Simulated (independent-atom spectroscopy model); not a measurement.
Simulated for a thin foil from relativistic binary-encounter-Bethe cross sections with tabulated yields, Coster-Kronig feeding and branching; no absorption or detector response. Only a fixed set of main lines is modelled (Kα, Kβ; from Sc Lℓ, Lη, Lα, Lβ1-4,6,15, Lγ1-3; from Gd Mα and Mβ, which are rough), and Siegbahn partners within 80 eV are merged at their weighted mean. Lines under 0.5 % are left out. Conditions: 200 keV beam, spectrum up to 10 keV.

Question: Every element of the compound shows at least one peak. Which elements are present, and in what ratio?

```
energy (keV)  relative intensity
       0.957                 5.2
       0.984                 2.2
       1.098               100.0
       1.125                45.5
       1.193                 5.6
       4.453                0.65
       5.031                16.5
       5.489                 7.3
       5.497                 1.1
       5.593                 1.7
       5.851                 2.7
       6.327                 1.2
       6.610                0.65
       9.243                92.1
```

In this model the signal per atom, relative to the largest, is 1.00 for the peak at 1.098, 0.988 for the peak at 5.031.

Answer: PrGa₆. Assignments: 0.957 Ga Lℓ, 0.984 Ga Lη, 1.098 Ga Lα1,2, 1.125 Ga Lβ1, 1.193 Ga Lβ3,4, 4.453 Pr Lℓ, 5.031 Pr Lα1,2, 5.489 Pr Lβ1, 5.497 Pr Lβ4, 5.593 Pr Lβ3, 5.851 Pr Lβ2,15, 6.327 Pr Lγ1, 6.610 Pr Lγ2,3, 9.243 Ga Kα1,2. Intensity over signal per atom gives Ga 100.0/1.00 ≈ 100, Pr 16.5/0.988 ≈ 17, in the ratio 6 : 1.
